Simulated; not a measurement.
A starting guess for TaO2:

```
CELL_PARAMETERS angstrom
      1.53122     0.88405     4.64225
     -1.53122     0.88405     4.64225
      0.00000    -1.76811     4.64225
ATOMIC_POSITIONS crystal
  Ta 0.00000 0.00000 0.00000
  O  0.25200 0.25200 0.25200
  O  0.74800 0.74800 0.74800
```

What pressure and largest force component does r²SCAN+D4 in a plane-wave PAW code find here?

-9.9 GPa and 1.06 eV/Å.

Cell and atoms are relaxed under the start's symmetry. What changes?

The volume shrinks by 0.9 % and the energy changes by -21 meV/atom; space group R-3m. Structure at the end of this first relaxation, on a coarse k-mesh:
```
CELL_PARAMETERS angstrom
      1.51760     0.87619     4.68221
     -1.51760     0.87619     4.68221
      0.00000    -1.75238     4.68221
ATOMIC_POSITIONS crystal
  Ta 0.00000 0.00000 0.00000
  O  0.25533 0.25533 0.25533
  O  0.74467 0.74467 0.74467
```

The cell is a constructed one: a structure type filled with these elements; neither database checked (COD, Materials Project) lists it. Its standing as an ambient phase is unchecked. The r²SCAN+D4 relaxation kept the symmetry of its start; its stability against distortions is not shown here. No spin polarisation was allowed. Scalar-relativistic: spin–orbit coupling is off unless named, which matters more the heavier the elements.

Potentials: the earlier of the program's two PAW sets. The files were generated under PBE; for other functionals the program regenerates the frozen cores, and for LDA and PBEsol the local potential too.
